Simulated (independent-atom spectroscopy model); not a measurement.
## Angle-resolved photoemission from 0.44 nm Pt on Si

Calculated: angle-resolved photoelectron peak ratio of a uniform film on a substrate, with effective attenuation lengths from TPP-2M inelastic mean free paths (nominal band gaps) corrected for elastic scattering by the single-scattering albedo, Dirac-Hartree-Slater cross sections, magic-angle geometry in the dipole approximation. Angles are from the surface normal. Film Pt (20.65 g/cm³) on Si (2.33 g/cm³), photon energy 1486.7 eV, peaks Pt 4d5/2 (film) and Si 2s (substrate).

Attenuation lengths: 1.02 nm for the film peak in the film, 1.13 nm for the substrate peak in the film and 2.75 nm in the substrate.

The ratio is R = R∞·[1 − exp(−d/(L_f cos θ))]/exp(−d/(L_s cos θ)), with L_f and L_s the first two lengths and R∞ = 5.625 the ratio of the bulk signals, which holds the third.

```csv
emission angle (°),film/substrate ratio
0,2.91
10,2.96
20,3.13
30,3.46
40,4.02
45,4.45
50,5.04
55,5.86
```
